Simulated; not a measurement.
Relaxed candidate structures of Hf$_{3}$N$_{4}$:

A. Amm2 (No. 38), oS14; a = 3.167 Å, b = 5.426 Å, c = 9.847 Å, α = 90.00°, β = 90.00°, γ = 90.00°; Hf 2b (0.500, 0.500, 0.316); Hf 2a (0.000, 0.000, 0.197); Hf 2a (0.000, 0.000, 0.525); N 4d (0.000, 0.248, 0.365); N 4e (0.500, 0.264, 0.128)

B. P-3m1 (No. 164), hP7; a = 5.337 Å, b = 5.337 Å, c = 3.865 Å, α = 90.00°, β = 90.00°, γ = 120.00°; Hf 2d (0.667, 0.333, 0.325); Hf 1a (0.000, 0.000, 0.000); N 3e (0.000, 0.500, 0.000); N 1b (0.000, 0.000, 0.500)

C. P6₃/m (No. 176), hP14; a = b = 8.6396 Å, c = 3.5489 Å, α = β = 90.00°, γ = 120.00°; Hf 6h (0.149, 0.406, 0.250); N 6h (0.326, 0.316, 0.250); N 2c (0.333, 0.667, 0.250)

D. Cm (No. 8), mS14; a = 6.159 Å, b = 10.194 Å, c = 3.645 Å, α = γ = 90.00°, β = 120.78°; N 4b (0.124, 0.300, 0.964); N 2a (0.047, 0.000, 0.590); N 2a (0.079, 0.500, 0.448); Hf 2a (0.422, 0.000, 0.816); Hf 4b (0.332, 0.343, 0.613)

E. I-43d (No. 220), cI28; a = b = c = 6.651 Å, α = β = γ = 90.00°; Hf 12a (0.000, 0.250, 0.375); N 16c (0.070, 0.070, 0.070)

F. Im-3m (No. 229), cI14, AFLOW prototype A4B3_cI14_229_c_b (as in Pt3O4); a = b = c = 5.415 Å, α = β = γ = 90.00°; N 8c (0.250, 0.250, 0.250); Hf 6b (0.000, 0.000, 0.500)

Q: Order them by energy per atom (lowest first) at the level PBEsol (plane waves to 420 eV, PAW, scalar-relativistic).

A: E (reference, the lowest of the structures calculated here), A (+0.09 eV/atom), C (+171 meV/atom), D (+184 meV/atom), B (+0.90 eV/atom), F (+1.04 eV/atom)

Q: Give each candidate's band gap.

A: No gap: A, B, F. C: 2.44 eV (no spin-orbit coupling); D: 1.57 eV (no spin-orbit coupling); E: 1.02 eV (no spin-orbit coupling).

Probably no minimum, since a slightly shaken restart fell lower: P-3m1, hP7 (by 0.73 eV/atom, to another Amm2 structure than A, not listed here); Im-3m, cI14, AFLOW prototype A4B3_cI14_229_c_b (as in Pt3O4) (by 0.86 eV/atom, to Cm). Each run could gain symmetry but not lose that of its start, so entries can be saddle points. All of these are generated cells (placed on structure types, drawn at random, substituted or restacked) that were not matched to a known phase here, though E has the Th3P4 type of the known high-pressure cubic Hf$_{3}$N$_{4}$. Energies are at zero temperature and pressure, without zero-point motion. No spin polarisation in the result. Gaps of cells over 8 atoms come from the SCF mesh and high-symmetry points alone.
